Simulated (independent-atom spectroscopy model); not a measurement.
Sr₂BBrN₂: electron backscattering and penetration

Material: Sr₂BBrN₂, density 3.681 g/cm³ (from a DFT-relaxed cell). Monte Carlo simulation with 6000 electron tracks, free-atom Dirac elastic cross sections and the Joy-Luo stopping power; no straggling, secondaries or channelling.

Beam tilt 45° from the normal.

| beam (keV) | backscatter coefficient | mean exit energy / beam energy | depth holding 99 % of tracks (nm) | median deposition depth (nm) | radius holding 90 % of exits (nm) |
| --- | --- | --- | --- | --- | --- |
| 5 | 0.40 | 0.72 | 250 | 70 | 150 |
| 30 | 0.42 | 0.75 | 4700 | 1400 | 2800 |
| 50 | 0.43 | 0.75 | 11000 | 3100 | 6800 |

Run: 2.8 s of CPU time on 1 thread of Intel(R) Xeon(R) Processor @ 2.60GHz (shared host), peak memory 0.87 GiB.
